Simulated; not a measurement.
Relaxed-ion elastic tensor of TiS$_{2}$ (CdI2 type, P-3m1) in GPa (Voigt order), plane-wave PAW r²SCAN+D4; density 3.18 g/cm³, 19.49 Å³ per atom.

```
 156  31.1   8.1  -2.7   0.0   0.0
31.1   156   8.1   2.7   0.0   0.0
 8.1   8.1  35.6   0.0   0.0   0.0
-2.7   2.7   0.0  11.6   0.0   0.0
 0.0   0.0   0.0   0.0  11.6  -2.7
 0.0   0.0   0.0   0.0  -2.7  62.5
```

Q: Is the crystal mechanically stable?

A: Yes: the smallest eigenvalue of C is 11.5 GPa.

Q: Work out the Voigt, Reuss and Hill averages.

A: K_V = 49.1, K_R = 28.9, K_H = 39.0; G_V = 37.2, G_R = 19.9, G_H = 28.5 GPa.

Q: Give Young's modulus, Poisson's ratio, Pugh's ratio and the universal anisotropy index.

A: E = 9KG/(3K + G) = 68.8 GPa; ν = 0.21; K/G = 1.37 (brittle by the Pugh limit of 1.75); A_U = 5G_V/G_R + K_V/K_R − 6 = 5.05.

Q: Estimate the sound speeds and the Debye temperature.

A: v_l = √((K + 4G/3)/ρ) = 4920 m/s, v_t = √(G/ρ) = 3000 m/s, mean 3310 m/s; Θ = (h/k)(3n/4πV)^(1/3) v_m = 366 K.

Q: How much does each axis shrink under pressure?

A: Linear compressibilities β_i = Σ_j S_ij (j = 1 to 3): x 4.2, y 4.2, z 26 per TPa.

Symmetry was held in the r²SCAN+D4 relaxation; phonons on a q-mesh show no instability. The run is not spin-polarised.

Potentials: the later of the program's two PAW sets.
